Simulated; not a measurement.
A starting guess for NbP:

```
CELL_PARAMETERS angstrom
      2.97866     0.00000     0.00000
      0.00000     2.97866     0.00000
      0.00000     0.00000     2.97866
ATOMIC_POSITIONS crystal
  Nb 0.00000 0.00000 0.00000
  P  0.50000 0.50000 0.50000
```

Question: What pressure does r²SCAN in a plane-wave PAW code find here?

Answer: 33.0 GPa.

Question: Cell and atoms are relaxed under the start's symmetry. What changes?

Answer: The volume grows by 13.6 % and the energy changes by -165 meV/atom; space group Pm-3m. Structure at the end of this first relaxation, on a coarse k-mesh:
```
CELL_PARAMETERS angstrom
      3.10789     0.00000     0.00000
      0.00000     3.10789     0.00000
      0.00000     0.00000     3.10789
ATOMIC_POSITIONS crystal
  Nb 0.00000 0.00000 0.00000
  P  0.50000 0.50000 0.50000
```

The cell is a constructed one: a structure type filled with these elements; neither database checked (COD, Materials Project) lists it. COD files the formula under space group No. 141, so this cell is another polymorph or a model. Whether it is the stable phase at ambient conditions was not checked. The r²SCAN relaxation kept the symmetry of its start; its stability against distortions is not shown here. No spin polarisation was allowed.

Potentials: the later of the program's two PAW sets.
